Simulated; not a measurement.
Input:

Input:
```yaml
crystal:
  lattice:
    - [-1.6686027255, 1.6686027255, 2.2113152321]
    - [1.6686027255, -1.6686027255, 2.2113152321]
    - [1.6686027255, 1.6686027255, -2.2113152321]
  atoms:
    - { symbol: In, position: [0.0, 0.0, 0.0] }
kpoints:
  mp_grid: { grid: [17, 17, 17] }
basis: { xc_grid: 2 }
hamiltonian:
  xc: lda
  pseudopotentials: { paw: { folder: ./paw }, kind: paw }
scf:
  occupations: { method: gaussian, width: 0.1 }
relax:
  f_tol: 0.01
  max_steps: 60
  cell: { stress_tol: 0.008 }
output: { eigenvalues: true }
```

Output (shortened):

```
Pseudopotential: In, paw, valence charge 13
Functional definition: SPW92
Crystal: 1 atoms, lattice volume = 24.627 Å³
Basis set: ecut = 420 eV, 499 PW (Γ), exchange–correlation on 48×48×48 points (8 copies of the dense FFT grid, shifted against one another)
Bands: 11, of which v1, the nominal top of the filled ones, is band 7 counted from 1 (6 counted from 0)
Symmetry: 16 space group operations
Space group: I4/mmm (ITA 139), of the structure as read, at distance tolerance 2.9e-5 Å
k-points: 405 of 4913
SCF iter   1: F=—  HF=-5457.267143 eV  |F-HF|=—  |Δ(HF+E_count)|=         —  Δρ=1.78e-2  dr2=1.03e-1  ethr=3.10e-3  ⟨swp⟩=5.5  Hψ=28571  notcnv=0
preconditioner: auto → none
SCF iter   2: F=—  HF=-5457.224226 eV  |F-HF|=—  |Δ(HF+E_count)|=   4.29e-2  Δρ=9.26e-3  dr2=2.60e-2  ethr=7.89e-4  ⟨swp⟩=2.9  Hψ=10951  notcnv=0  defer=188
SCF iter   3: F=—  HF=-5457.216637 eV  |F-HF|=—  |Δ(HF+E_count)|=   7.59e-3  Δρ=2.17e-3  dr2=6.91e-4  ethr=2.00e-4  ⟨swp⟩=2.4  Hψ=8289  notcnv=0  defer=188
SCF iter   4: F=—  HF=-5457.216532 eV  |F-HF|=—  |Δ(HF+E_count)|=   1.05e-4  Δρ=1.89e-4  dr2=6.58e-6  ethr=5.31e-6  ⟨swp⟩=2.4  Hψ=8132  notcnv=0  defer=188
SCF iter   5: F=—  HF=-5457.216528 eV  |F-HF|=—  |Δ(HF+E_count)|=   3.88e-6  Δρ=2.51e-5  dr2=1.05e-7  ethr=5.06e-8  ⟨swp⟩=2.0  Hψ=6879  notcnv=0  defer=188
SCF iter   6: F=-5457.216528 eV  HF=-5457.216528 eV  |F-HF|=1.88e-10  |Δ(HF+E_count)|=   4.86e-8  Δρ=1.36e-6  dr2=2.65e-10  ethr=7.69e-10  ⟨swp⟩=6.9  Hψ=20161  notcnv=0
SCF 1 converged in 6 iterations: F = -5457.216528 eV  dr2 = 2.65e-10
relax step   1: F+E_penalty+E_count = -5457.21652782 eV  Δ(F+E_penalty+E_count) = +0.000e0 eV  max|allowed force component| = 0.000e0 eV/Å  Δτ_max = 0.0000 Å  P = -0.035 GPa  Ω = 24.627 Å³  (6 SCF iters, dr2 threshold 1.00e-7 eV, accepted)
Crystal: 1 atoms, lattice volume = 24.610 Å³
iter 1 solved again at ethr=1.38e-8 eV; its pass at ethr=3.10e-3 eV (dr2=1.80e-6 eV) is discarded
SCF iter   1: F=—  HF=-5457.216561 eV  |F-HF|=—  |Δ(HF+E_count)|=         —  Δρ=3.55e-5  dr2=2.33e-7  ethr=1.38e-8  ⟨swp⟩=3.9  Hψ=39245  notcnv=0
preconditioner: auto → none
SCF iter   2: F=—  HF=-5457.216561 eV  |F-HF|=—  |Δ(HF+E_count)|=   1.53e-8  Δρ=1.76e-5  dr2=4.55e-8  ethr=1.79e-9  ⟨swp⟩=2.0  Hψ=6596  notcnv=0
SCF iter   3: F=-5457.216561 eV  HF=-5457.216561 eV  |F-HF|=1.67e-9  |Δ(HF+E_count)|=   5.23e-9  Δρ=3.63e-6  dr2=2.62e-9  ethr=1.75e-10  ⟨swp⟩=5.0  Hψ=17443  notcnv=0
SCF 2 converged in 3 iterations: F = -5457.216561 eV  dr2 = 2.62e-9
relax step   2: F+E_penalty+E_count = -5457.21656052 eV  Δ(F+E_penalty+E_count) = -3.270e-5 eV  max|allowed force component| = 0.000e0 eV/Å  Δτ_max = 0.0000 Å  P = +0.001 GPa  Ω = 24.610 Å³  energy of the carried Pulay correction = +2.030e-6 eV  (3 SCF iters, …
Crystal: 1 atoms, lattice volume = 24.615 Å³
iter 1 solved again at ethr=5.59e-9 eV; its pass at ethr=3.10e-3 eV (dr2=7.27e-7 eV) is discarded
SCF iter   1: F=—  HF=-5457.216565 eV  |F-HF|=—  |Δ(HF+E_count)|=         —  Δρ=2.39e-5  dr2=8.70e-8  ethr=5.59e-9  ⟨swp⟩=3.8  Hψ=39188  notcnv=0
preconditioner: auto → none
SCF iter   2: F=—  HF=-5457.216565 eV  |F-HF|=—  |Δ(HF+E_count)|=   4.57e-9  Δρ=1.21e-5  dr2=2.03e-8  ethr=6.69e-10  ⟨swp⟩=1.0  Hψ=4455  notcnv=0
SCF iter   3: F=-5457.216565 eV  HF=-5457.216565 eV  |F-HF|=8.06e-10  |Δ(HF+E_count)|=   3.46e-9  Δρ=1.93e-6  dr2=7.44e-10  ethr=4.18e-11  ⟨swp⟩=4.3  Hψ=13691  notcnv=0
SCF 3 converged in 3 iterations: F = -5457.216565 eV  dr2 = 7.44e-10
relax step   3: F+E_penalty+E_count = -5457.21656456 eV  Δ(F+E_penalty+E_count) = -4.038e-6 eV  max|allowed force component| = 0.000e0 eV/Å  Δτ_max = 0.0000 Å  P = -0.009 GPa  Ω = 24.615 Å³  energy of the carried Pulay correction = +1.425e-6 eV  (3 SCF iters, …
Crystal: 1 atoms, lattice volume = 24.611 Å³
iter 1 solved again at ethr=3.76e-11 eV; its pass at ethr=3.10e-3 eV (dr2=4.89e-9 eV) is discarded
SCF iter   1: F=—  HF=-5457.216565 eV  |F-HF|=—  |Δ(HF+E_count)|=         —  Δρ=4.14e-6  dr2=4.14e-9  ethr=3.76e-11  ⟨swp⟩=3.3  Hψ=39380  notcnv=0
preconditioner: auto → none
SCF iter   2: F=—  HF=-5457.216565 eV  |F-HF|=—  |Δ(HF+E_count)|=   1.07e-9  Δρ=2.23e-6  dr2=5.73e-10  ethr=3.19e-11  ⟨swp⟩=2.3  Hψ=7175  notcnv=0
SCF iter   3: F=-5457.216565 eV  HF=-5457.216565 eV  |F-HF|=7.28e-12  |Δ(HF+E_count)|=  1.82e-12  Δρ=4.74e-7  dr2=4.10e-11  ethr=2.46e-12  ⟨swp⟩=4.0  Hψ=11923  notcnv=0
SCF 4 converged in 3 iterations: F = -5457.216565 eV  dr2 = 4.10e-11
relax step   4: F+E_penalty+E_count = -5457.21656521 eV  Δ(F+E_penalty+E_count) = -6.528e-7 eV  max|allowed force component| = 0.000e0 eV/Å  Δτ_max = 0.0000 Å  P =  0.000 GPa  Ω = 24.611 Å³  energy of the carried Pulay correction = +1.936e-6 eV  (3 SCF iters, …
Crystal: 1 atoms, lattice volume = 24.611 Å³
iter 1 solved again at ethr=1.04e-7 eV; its pass at ethr=3.10e-3 eV (dr2=1.36e-5 eV) is discarded
SCF iter   1: F=—  HF=-5457.216564 eV  |F-HF|=—  |Δ(HF+E_count)|=         —  Δρ=2.34e-6  dr2=2.64e-10  ethr=1.04e-7  ⟨swp⟩=2.6  Hψ=40532  notcnv=0
preconditioner: auto → none
SCF iter   2: F=—  HF=-5457.216564 eV  |F-HF|=—  |Δ(HF+E_count)|=   7.73e-7  Δρ=1.25e-6  dr2=7.48e-11  ethr=2.03e-12  ⟨swp⟩=3.2  Hψ=9302  notcnv=0
SCF iter   3: F=—  HF=-5457.216564 eV  |F-HF|=—  |Δ(HF+E_count)|=  2.18e-11  Δρ=3.61e-7  dr2=2.24e-11  ethr=5.75e-13 (applied; sched 1.00e-12)  ⟨swp⟩=2.0  Hψ=6501  notcnv=0
SCF iter   4: F=—  HF=-5457.216564 eV  |F-HF|=—  |Δ(HF+E_count)|=  1.09e-11  Δρ=1.01e-7  dr2=1.38e-12  ethr=1.72e-13 (applied; sched 1.00e-12)  ⟨swp⟩=2.5  Hψ=7314  notcnv=0
SCF iter   5: F=-5457.216564 eV  HF=-5457.216564 eV  |F-HF|=9.09e-13  |Δ(HF+E_count)|=    0.00e0  Δρ=2.36e-8  dr2=5.66e-14  ethr=1.00e-12  ⟨swp⟩=4.2  Hψ=15080  notcnv=0
SCF 5 converged in 5 iterations: F = -5457.216564 eV  dr2 = 5.66e-14
relax step   5: F+E_penalty+E_count = -5457.21656359 eV  Δ(F+E_penalty+E_count) = +1.619e-6 eV  max|allowed force component| = 0.000e0 eV/Å  Δτ_max = 0.0000 Å  P =  0.000 GPa  Ω = 24.611 Å³  stress off target by 1.72e-4 GPa  SCF on the basis re-selected at …
basis re-selected at this cell: Δ(F+E_penalty+E_count) = +1.619e-6 eV, ΔP =  0.000 GPa vs the last step
SCF converged after 5 iterations
Stability not checked: this state was not tested for a lower state beside it, because too few of the mixer's solves of this state at the end of the SCF gave a …
Free energy (F): -5457.216564 eV
Harris-Foulkes:  -5457.216564 eV  (|F-HF|=9.09e-13)
Internal energy: -5457.214956 eV  (E = F + TS)
E sigma→0 (E₀):  -5457.215760 eV
Entropy (-TS):   -0.001608 eV (-1.608 meV/atom)
Fermi energy:    10.862984 eV
--- Per-component energies (eV) ---
  E_band       = -15.777683
  E_kinetic    = 218.364712
  E_local      = -977.622809  (includes V_loc(G=0)·N_el)
  E_nonlocal   = 329.704312
  E_hartree    = 389.876128
  E_xc         = -143.368360
  E_vxc        = -92.072062  (∫ρ·V_xc dr)
  E_paw        = -4066.300414  (= ΣΔE_a)
  E_vpaw       = -273.904178  (= ΣTr[D̂ρ^β])
  E_aug_tail   = 0.000080  (compensation charges beyond the density's cutoff)
  E_ewald      = -1208.153139
  E_core_change = 0.284535  (= ΣΔE_core)
  E_smearing   = -0.001608  (= −TS)
  E_closure    =  0.000000  (closes the sum)
  Σ components = -5457.216564   (vs F -5457.216564, Δ=0.00e0)
  [band-id]    e_kinetic+e_local+e_nonlocal+2·e_hartree+e_vxc+e_vpaw+e_augmentation_tail = -15.777690   (vs E_band -15.777683, Δ=-6.81e-6)
--- Forces (eV/Å), atoms counted from 1 ---
  atom   1  In     0.00000000     0.00000000     0.00000000
  max |Σ_I F_I| component: 0.0 eV/Å
--- Stress (GPa, compression-positive) ---
       -0.000172       0.000000       0.000000
        0.000000      -0.000172       0.000000
        0.000000       0.000000      -0.000092
  P = ⅓ Tr σ = -0.0001 GPa (-0.001 kbar)
--- Band table (eV; the first three rows and the last of 405) ---
  k-point 0: bands = ["-3.7931", "-3.7931", "-3.7005", "-3.6055", "-3.5135", "0.8401", "21.7714", "21.9371", "21.9371", "22.6459", "25.4314"]
  k-point 1: bands = ["-3.8013", "-3.7776", "-3.6900", "-3.6095", "-3.5131", "0.9417", "21.1585", "21.3180", "21.5977", "22.2722", "25.9787"]
  k-point 2: bands = ["-3.8248", "-3.7328", "-3.6596", "-3.6268", "-3.5078", "1.2484", "19.9741", "20.1418", "20.7585", "21.5678", "23.8339"]
  k-point 404: bands = ["-3.9966", "-3.9209", "-3.3921", "-3.3279", "-3.3217", "8.9809", "9.5552", "13.8412", "14.4586", "18.1259", "18.8355"]
--- Relaxed structure (4 steps of the walk, 4 accepted, 1 SCFs on fresh bases) ---
  F+E_penalty+E_count = -5457.21656359 eV   max|allowed force component| = 0.000e0 eV/Å   (the final SCF, on the basis selected at the relaxed cell)
  cell:  # Å, volume = 24.6110 Å³
    - [-1.666209519377906, 1.666209519377906, 2.2162026027797905]
    - [1.666209519377906, -1.666209519377906, 2.2162026027797905]
    - [1.666209519377906, 1.666209519377906, -2.2162026027797905]
  atoms:
    - { symbol: In, position: [0.0, 0.0, 0.0] }
```

Cost: around 30 core-seconds (rough) on shared cores.

Its axis ratio c/a = 1.33 departs by over 6 % from that of the usual cell of this phase: another minimum, or an error of the functional. Symmetry was held in the LDA relaxation; whether a distortion lowers the energy is not shown. Scalar-relativistic: spin–orbit coupling is off unless named, which matters more the heavier the elements.

Potentials: the earlier of the program's two PAW sets. The files were generated under PBE; for other functionals the program regenerates the frozen cores, and for LDA and PBEsol the local potential too.

The program is a plane-wave DFT code.
